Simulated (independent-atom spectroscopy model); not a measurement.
**Data sheet for Pr₂Zn₁₇ from an independent-atom model**

Density 7.599 g/cm³ (from a DFT-relaxed cell); formula mass 1390 g/mol; mass fractions Pr 20.2 %, Zn 79.8 %.

**X-ray fluorescence.** Calculated with the Sherman equation for a thick sample under monochromatic light: primary fluorescence only, ideal detector. Only a fixed set of main lines is modelled (Kα, Kβ; from Sc Lℓ, Lη, Lα, Lβ1-4,6,15, Lγ1-3; from Gd Mα and Mβ, which are rough), and Siegbahn partners within 80 eV are merged at their weighted mean. Lines under 1 keV or 0.3 % are left out.

Conditions: 22.163 keV photons, incidence 45°, take-off 45° from the surface.

| energy (keV) | assignment | relative intensity | depth (μm) |
| --- | --- | --- | --- |
| 5.031 | Pr Lα1,2 | 1.3 | 3.7 |
| 5.489 | Pr Lβ1 | 0.97 | 4.5 |
| 5.593 | Pr Lβ3 | 0.36 | 4.7 |
| 5.851 | Pr Lβ2,15 | 0.30 | 5.2 |
| 8.631 | Zn Kα1,2 | 100.0 | 7.1 |
| 9.572 | Zn Kβ1,3 | 16.9 | 8.7 |

The depth is the 1/e sampling depth of each line in this geometry.

**X-ray optical constants.** Computed refractive index n = 1 − δ + iβ (Henke tables, independent atoms, no near-edge structure). The attenuation length counts photoabsorption alone, and no critical angle is given where β exceeds 0.3 δ.

```
hν (eV)          δ          β  attenuation length (μm)  critical angle (°)
    101  2.205e-02  4.275e-02                   0.0229                   –
    277  1.062e-02  5.722e-03                   0.0622                   –
  676.8  1.980e-03  4.104e-04                    0.355                3.61
   2620  2.047e-04  3.550e-05                     1.06                1.16
 2984.3  1.578e-04  2.221e-05                     1.49                1.02
 4510.8  6.796e-05  4.940e-06                     4.43               0.668
   7180  2.626e-05  1.742e-06                     7.89               0.415
  11200  1.106e-05  1.176e-06                     7.49               0.269
22162.9  2.918e-06  9.222e-08                     48.3               0.138
```

The total electron density is 2.06 per Å³.

**Electron-excited X-ray lines.** Calculated thin-foil intensities (RBEB ionisation, xraylib yields and rates) for an ideal detector. Only a fixed set of main lines is modelled (Kα, Kβ; from Sc Lℓ, Lη, Lα, Lβ1-4,6,15, Lγ1-3; from Gd Mα and Mβ, which are rough), and Siegbahn partners within 80 eV are merged at their weighted mean. Lines under 0.5 % are left out.

Conditions: 300 keV beam, spectrum up to 40 keV.

Peaks as energy (keV) (assignment, relative intensity): 0.884 (Zn Lℓ, 5.6), 0.907 (Zn Lη, 2.0), 1.012 (Zn Lα1,2, 100.0), 1.035 (Zn Lβ1, 38.9), 1.107 (Zn Lβ3,4, 5.2), 5.031 (Pr Lα1,2, 11.8), 5.489 (Pr Lβ1, 5.2), 5.497 (Pr Lβ4, 0.79), 5.593 (Pr Lβ3, 1.2), 5.851 (Pr Lβ2,15, 1.9), 6.327 (Pr Lγ1, 0.88), 8.631 (Zn Kα1,2, 99.5), 9.572 (Zn Kβ1,3, 13.6), 35.550 (Pr Kα2, 0.82), 36.026 (Pr Kα1, 1.5).
